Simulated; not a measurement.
Data:

TaRe3:
```xyz
4
Lattice="-1.9770 1.9770 3.9769 1.9770 -1.9770 3.9769 1.9770 1.9770 -3.9769" Properties=species:S:1:pos:R:3 pbc="T T T"
Re     0.0000     0.0000     3.9769
Re     0.0000     1.9770     1.9884
Re     1.9770     0.0000     1.9884
Ta     0.0000     0.0000     0.0000
```

This is the r²SCAN-relaxed structure.

Problem. All from r²SCAN (plane waves, PAW), unless another level is named. Predict the formation energy from the elements (no fitted shifts).

Solution. 0.089 eV/atom.

Problem. Next, the density of states at the Fermi level?

Solution. 0.93 states/eV per atom (mean over ±0.08 eV).

Space group I4/mmm. A made-up cell: these elements were put on the sites of a structure type; neither database checked (COD, Materials Project) lists it. Whether it is the stable phase at ambient conditions was not checked. Symmetry was held in the r²SCAN relaxation; its stability against distortions is not shown here. No spin polarisation was allowed. The references are the lowest solids computed at this level, not always the standard phases. Scalar-relativistic: spin–orbit coupling is off unless named, which matters more the heavier the elements.

Potentials: the earlier of the program's two PAW sets. The files were generated under PBE; for other functionals the program regenerates the frozen cores, and for LDA and PBEsol the local potential too.
